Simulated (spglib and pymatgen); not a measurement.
A powder of Ti$_{2}$N is tetragonal.

Simulated powder pattern, Cu Kα, λ = 1.54184 Å (kinematic, ideal powder, no thermal factors, no anomalous dispersion; the 18 strongest lines at most, above 1 %, up to 2θ = 90°):

```
2θ (°)  I/Imax (%)
------  ----------
25.49           12
34.73          3.8
36.36           36
39.36          100
40.83           30
51.16           14
52.36           16
61.18          8.9
61.24          2.7
64.37           19
67.43           15
68.44          2.4
73.30          8.1
76.19          7.8
76.24          7.8
80.05          9.4
82.87          2.7
84.68          6.6
```

**Question.** Assign Miller indices and find the cell.

**Answer.** Centring P, a = b = 4.9423 Å, c = 3.0297 Å, α = β = γ = 90.00°. Lines: 25.49° (110), 34.73° (101), 36.36° (200), 39.36° (111), 40.83° (210), 51.16° (211), 52.36° (220), 61.18° (002), 61.24° (221), 64.37° (301), 67.43° (311), 68.44° (320), 73.30° (202), 76.19° (212), 76.24° (321), 80.05° (410), 82.87° (330), 84.68° (222). The structure behind the pattern has space group P4₂/mnm (No. 136); the lines alone need not fix it.

Structure: Materials Project mp-8282, relaxed with DFT. Analysis: spglib and pymatgen, 0.01 Å.
